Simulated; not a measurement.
HfBrN in space group Pmmn (No. 59; Hf on 2b, Br on 2a, N on 2a) is relaxed with DFT-r²SCAN with PAW potentials. What lattice parameters of the conventional cell result?

a = 3.569 Å, b = 4.110 Å, c = 8.984 Å.

Give the free coordinates with the occupied sites.

In one choice of origin and axes:

```
atom  site  symmetry       x       y       z
----  ----  --------  ------  ------  ------
Hf      2b       mm2  0.5000  0.0000  0.0959
Br      2a       mm2  0.0000  0.0000  0.3272
N       2a       mm2  0.0000  0.0000  0.9664
```

Is it a metal or does it have a gap at this level?

A gap of 2.52 eV, direct.

The workflow started from a Materials Project entry (that database holds measured and hypothetical structures alike); the Crystallography Open Database files this formula in space group No. 59, but the cells were not matched. Whether it is the stable phase at ambient conditions was not checked. The r²SCAN relaxation kept the symmetry of its start; whether a distortion lowers the energy is not shown. The run is not spin-polarised. A crystal of weakly bound layers computed without a dispersion correction: the cell and the soft elastic constants depend strongly on that. Spin–orbit coupling is left out wherever it is not named.

Potentials: the later of the program's two PAW sets.
